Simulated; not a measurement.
BN:
```xyz
2
Lattice="0.0000 3.2791 2.1528 1.2448 0.0000 2.1528 1.2448 3.2791 0.0000" Properties=species:S:1:pos:R:3 pbc="T T T"
B      1.2448     3.2791     0.0006
N      1.2448     3.2791     2.8700
```

x, y and z are the axes in which the lattice vectors are written.

### Question
Give the high-frequency dielectric tensor and the Born effective charge tensors of the independent atoms from DFPT, LDA (plane waves, PAW).

### Answer

ε∞:
```
4.88  0.00  0.00
0.00  2.73  0.00
0.00  0.00  4.91
```
Z* of atom 1 (B), rows: field, columns: displacement, in e:
```
2.70  0.00  0.00
0.00  0.72  0.00
0.00  0.00  2.69
```
Z* of atom 2 (N), rows: field, columns: displacement, in e:
```
-2.70   0.00   0.00
 0.00  -0.72   0.00
 0.00   0.00  -2.69
```

Space group Fmm2. The workflow started from a Materials Project entry (that database holds measured and hypothetical structures alike); the Crystallography Open Database copy checked does not list it. It is not the phase usual at ambient conditions (space group No. 186, 194, 216). Symmetry was held in the LDA relaxation. At this level the phase is mechanically unstable. A crystal of weakly bound layers computed without a dispersion correction: the cell and the soft elastic constants depend strongly on that.

Potentials: the earlier of the program's two PAW sets. The files were generated under PBE; for other functionals the program regenerates the frozen cores, and for LDA and PBEsol the local potential too.
